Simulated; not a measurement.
**Is this Mn₂Cu₃ stable against decomposition?**

These are results of an electronic-structure code, DFT PBE, scalar-relativistic, plane waves, PAW, not measurements. All cells share a 420 eV cutoff and Γ-centred k meshes spaced at most about 0.3 Å⁻¹ (about 0.25 or finer for metals, 2π included). Spin is collinear.

The zero of energy is the elements' standard structures at the same level; no fitted shifts are applied.

These are static total energies at zero pressure. The magnetic state reached may not be the lowest.

The competitors are the elements and 3 reference phases of this chemical system (from databases or known types: Mn4Cu, MnCu, MnCu3), relaxed at the same level; other known phases may be missing.

The candidate was reached from: Mn and Cu ordered on bcc sites.

```xyz
5
Lattice="2.0882 1.2056 4.2044 -2.0882 1.2056 4.2044 0.0000 -2.4113 4.2044" Properties=species:S:1:pos:R:3 pbc="T T T"
Mn    0.0000    0.0000    1.2717
Cu    0.0000    0.0000    6.3066
Cu    0.0000    0.0000    3.8561
Cu    0.0000    0.0000    8.7571
Mn    0.0000    0.0000   11.3416
```

Question: Into what would it decompose?

Answer: Its formation energy is 0.138 eV/atom. The lowest competing mixture at this composition is this:

| phase | space group | source | share of atoms | ΔE_f (eV/atom) |
| --- | --- | --- | --- | --- |
| Mn | - | element | 0.4000 | 0.000 |
| Cu | - | element | 0.6000 | -0.0001 |

The lowest database cell of Cu (-0.0001) lies slightly below the reference, hence the non-zero entry.

The mixture lies at 0.000 eV/atom, and the candidate lies 138 meV/atom above it. The candidate matches no cell in the subsets of the Crystallography Open Database and the Materials Project at hand. It is metastable at best. Whether it is a true minimum wasn't tested by phonons. It carries opposed moments near 3.4 μB on the magnetic atoms; signs in the order of the file + 0 0 0 −.
